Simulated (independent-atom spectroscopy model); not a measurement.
Calculated: angle-resolved photoelectron peak ratio of a uniform film on a substrate, with effective attenuation lengths from TPP-2M inelastic mean free paths (nominal band gaps) corrected for elastic scattering by the single-scattering albedo, Dirac-Hartree-Slater cross sections, magic-angle geometry in the dipole approximation. Angles are from the surface normal. Film CoSi₂ (4.65 g/cm³) on SiO₂ (2.2 g/cm³), photon energy 1486.7 eV, peaks Co 2p3/2 (film) and O 1s (substrate).

Attenuation lengths: 1.25 nm for the film peak in the film, 1.60 nm for the substrate peak in the film and 2.59 nm in the substrate.

Q: The model is R = R∞·[1 − exp(−d/(L_f cos θ))]/exp(−d/(L_s cos θ)), with L_f and L_s the lengths of the film and substrate peaks in the film, and R∞ = 1.114 the ratio of the two bulk signals. How thick is the film?

```
emission angle (°)  film/substrate ratio
                 0                  5.72
                10                  5.90
                20                  6.50
                30                  7.76
                40                  10.3
                45                  12.6
                50                  16.4
                55                  23.0
```

A: d = 2.8 nm. At normal emission 1 − exp(−d/L_f) = 0.894 and exp(−d/L_s) = 0.174, which gives R ≈ 5.72.
